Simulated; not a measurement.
An input:

Input:
```yaml
crystal:
  lattice:
    - [3.187851921, 0.0, 0.0]
    - [-1.5939259605, 2.7607607471, 0.0]
    - [0.0, 0.0, 14.828359744]
  atoms:
    - { symbol: W, position: [0.3333333333, 0.6666666667, 0.25] }
    - { symbol: W, position: [0.6666666667, 0.3333333333, 0.75] }
    - { symbol: S, position: [0.3333333333, 0.6666666667, 0.644047746] }
    - { symbol: S, position: [0.6666666667, 0.3333333333, 0.355952254] }
    - { symbol: S, position: [0.6666666667, 0.3333333333, 0.144047746] }
    - { symbol: S, position: [0.3333333333, 0.6666666667, 0.855952254] }
kpoints:
  mp_grid: { grid: [10, 10, 2] }
  band_path:
    path:
      - [[0.0, 0.0, 0.0], [0.5, 0.0, 0.0], [0.3333333333, 0.3333333333, 0.0], [0.0, 0.0, 0.0], [0.0, 0.0, 0.5], [0.5, 0.0, 0.5], [0.3333333333, 0.3333333333, 0.5], [0.0, 0.0, 0.5]]  # Γ-M-K-Γ-A-L-H-A
      - [[0.5, 0.0, 0.5], [0.5, 0.0, 0.0]]  # L-M
      - [[0.3333333333, 0.3333333333, 0.5], [0.3333333333, 0.3333333333, 0.0]]  # H-K
      - [VBM, CBM]
    npoints: 12
basis: { xc_grid: 2 }
hamiltonian:
  xc: pbe
  pseudopotentials: { paw: { folder: ./paw }, kind: paw }
scf:
  n_extra_bands: 12
  convergence: { dr2_threshold: 0.0000000001 }
  occupations: { method: fixed }
checkpoint: { write: static.run }
output:
  forces: true
  stress: true
  eigenvalues: true
  cutoff_correction: 700 eV
  dos:
    e_range: [-15.0, 12.0]
    de: 0.05
    nscf_kmesh: { grid: [15, 15, 3] }
    projected: { site_lists: { cell: [S, W] } }
```

Problem. How many symmetry operations and irreducible k-points will the run report?

Solution. 24 operations, 28 of 200 k-points.

Problem. With a cutoff of 420 eV, how many plane waves at Γ?

Solution. 2581.

It took very roughly 50 core-seconds on shared server cores.

Space group P6_3/mmc. The cell was relaxed with PBE under the symmetry of its start. The run is not spin-polarised. The volume lies over 15 % above that of the usual cell of this phase: another minimum, or an error of the functional. A crystal of weakly bound layers computed without a dispersion correction: the cell and the soft elastic constants depend strongly on that. Scalar-relativistic: spin–orbit coupling is off unless named, which matters more the heavier the elements.

Potentials: the earlier of the program's two PAW sets.

The program is a plane-wave DFT code.
